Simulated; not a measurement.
Relaxed As (A7 type, space group R-3m):

```yaml
crystal:
  lattice:
    - [1.89202, 1.09236, 3.36884]
    - [-1.89202, 1.09236, 3.36884]
    - [0.00000, -2.18472, 3.36884]
  atoms:
    - { symbol: As, position: [0.23031, 0.23031, 0.23031] }
    - { symbol: As, position: [0.76969, 0.76969, 0.76969] }
```

Scan: atom 2 (As, nearest neighbour As at 2.535 Å; its periodic images, 3.78 Å or more away, move with it) is displaced along Cartesian z, direction (0.000, 0.000, 1.000) in Cartesian axes, by s. The other atoms stay.

All values below come from PBE-D3(BJ) (plane waves to 420 eV, PAW, scalar-relativistic). k mesh 9×9×9 (Γ-centred), Fermi-Dirac smearing 0.05 eV. Energies are smeared free energies. Stress and pressure are positive under compression. With partly filled bands, energies and forces of such displacements shift with the k mesh and the smearing. F∥ is the force on the atom along that direction. As was relaxed with its symmetry unable to fall. The PAW data are the program's earlier set. ΔE is measured from the undisplaced structure.

```csv
s (Å),ΔE (meV/cell),P (GPa),F∥ (eV/Å)
-0.250,167,-4.4,0.914
-0.200,120,-3.7,0.938
-0.150,75,-3.0,0.855
-0.100,37,-2.0,0.664
-0.050,10,-1.0,0.384
0.000,0,0.0,0.017
0.050,9,1.1,-0.398
0.100,40,2.4,-0.839
0.150,93,3.7,-1.293
0.200,169,5.1,-1.748
0.250,268,6.6,-2.191
```

Key numbers:

| Property | Result |
|---|---|
| Energy at s = 0.250 Å | 268 meV/cell |
| Force along the line at s = -0.250 Å | 0.914 eV/Å |
| Symmetry of the curve | not even: the positive side lies higher at ±0.250 Å |
| Shape of the curve | a single well with its minimum at or next to zero displacement |
| Force constant k = d²E/ds² at s = 0 (finite differences) | 7.91 eV/Å² |
| Harmonic estimate at s = 0.250 Å | ½ks² = 247 meV/cell against the computed 268 meV/cell, so the well is stiffer than harmonic there |
| Zone-centre optical wavenumber from k | 240 cm⁻¹ |

(For displaced atoms, the force is minus the slope of the energy, and its curvature is a force constant, which sets phonon frequencies.)
